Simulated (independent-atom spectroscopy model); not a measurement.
Model calculation of the specular X-ray reflectivity by Parratt recursion with Névot-Croce roughness and Henke factors; no beam divergence or background; θ is the grazing angle of incidence, not 2θ. Photon energy 8047.8 eV (λ = 1.5406 Å).

Problem. A film of Si₃N₄ lies on InP (density 4.81 g/cm³, roughness 0.91 nm). What thickness, density and surface roughness give this curve?

(θ (°), log₁₀ R): (0.100, -0.01), (0.150, -0.01), (0.200, -0.02), (0.250, -0.06), (0.300, -1.10), (0.350, -1.04), (0.400, -1.68), (0.450, -2.85), (0.500, -2.28), (0.550, -2.20), (0.600, -2.53), (0.650, -3.21), (0.700, -3.22), (0.750, -2.96), (0.800, -3.04), (0.850, -3.42), (0.900, -3.84), (0.950, -3.67), (1.000, -3.56), (1.050, -3.70), (1.100, -4.04), (1.150, -4.24), (1.200, -4.12), (1.250, -4.09), (1.300, -4.24), (1.350, -4.49), (1.400, -4.59), (1.450, -4.54), (1.500, -4.56), (1.550, -4.70), (1.600, -4.88), (1.650, -4.94), (1.700, -4.94), (1.750, -4.99), (1.800, -5.11), (1.850, -5.23), (1.900, -5.29), (1.950, -5.32), (2.000, -5.39), (2.050, -5.49), (2.100, -5.58), (2.150, -5.64), (2.200, -5.69), (2.250, -5.76), (2.300, -5.85), (2.350, -5.93), (2.400, -6.00), (2.450, -6.06), (2.500, -6.13), (2.550, -6.21)

Solution. The curve was made with thickness 18 nm, density 2.88 g/cm³ and roughness 0.41 nm. In a fit the fringe spacing fixes the thickness, the fringe contrast the density (the film is lighter than the substrate, whose critical angle can dominate), and the decay at high angle the roughness. Three successive clear minima on this grid, from 0.9° to 1.4°, give λ/(2Δsin θ) ≈ 18 nm without a refraction correction.
